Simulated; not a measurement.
Layers for a solidly mounted resonator

Screening note. An acoustic mirror alternates quarter-wave layers of high and low impedance; the larger the ratio, the fewer layers.

bcc W serves as the reference. Each row is paired with the reference. Frequency 6 GHz, 3 pairs, polycrystalline averages.

Data:

Computed with a plane-wave PAW program. density: LDA, relaxed cell; longitudinal speed: LDA, elastic tensor, Hill average.

Definitions used: Z = ρ v_l; layer = v_l/4f; ratio = larger Z over smaller Z; isolation ≈ 20 × 3 × log₁₀(ratio), up to a constant set by the substrate.

```csv
crystal,density (g/cm³),v_l (km/s),impedance (MRayl),quarter wave (nm),impedance ratio,isolation (dB)
K2S (anti-fluorite),1.97,4.38,8.63,183,12.045,65
"bcc W, reference",19.80,5.25,103.95,219,1.000,0
6H-CdS,5.03,4.29,21.58,179,4.817,41
Na2S (anti-fluorite),1.99,5.50,10.95,229,9.493,59
Li2S (anti-fluorite),1.77,7.32,12.96,305,8.021,54
Mg2Ge (anti-fluorite),3.24,6.08,19.70,253,5.277,43
```

Model phases, started by placing the elements on a structure type or from a typed cell, with no claim that they are known: 6H-CdS. Runs started from generated or typed cells of the structure named: bcc W; Mg2Ge. Spin–orbit coupling is left out unless named.

Worked example:

The steps for K2S:

- Z = 1.97 × 4.38 = 8.63 MRayl
- quarter wave: 4.38 km/s/(4 × 6 GHz) = 183 nm
- impedance ratio: larger of 8.63/103.95 and its inverse = 12.045
- isolation: 20 × 3 × log₁₀(12.045) = 65 dB

Result:

In order of impedance ratio, highest first: K2S (12.045 ± 0.77), Na2S (9.493 ± 0.61), Li2S (8.021 ± 0.51), Mg2Ge (5.277 ± 0.34) ≈ 6H-CdS (4.817 ± 0.31). The ± follows from allowances picked for this note (density 4 %, longitudinal speed 5 %), carried to first order and added in quadrature, each row's own inputs moving alone; ≈ joins neighbours closer than their two ± added in quadrature. At the edge of that rule, so that a last digit could turn the call: 6H-CdS and Mg2Ge.

Caveats:

Sputtered films are textured or amorphous and softer than these crystals; shear waves need a mirror of their own. Where several phases of a formula are at hand, those over 0.1 eV/atom above the lowest were not drawn (by r²SCAN where it compared them, else by the largest value; a layered or molecular lowest phase counts only with a dispersion term); other phases could lie lower still. Rows are a sample by related chemistry or structure, familiar materials first, kept where one row at least reaches a ratio of 2.5. Limits of the draw: impedance over 8 MRayl; for moduli and speeds, an anisotropy index under 2.5, no layered crystals; no unfamiliar magnets, and cubic perovskites only if shown or known to be stable. As a rule kept out of such tables: 4f compounds, open-shell compounds run without a Hubbard term, cells found unstable in the tests at hand, cells close to a higher symmetry, and runs set to a pressure or over 12 % in volume from the crystal's fullest run.
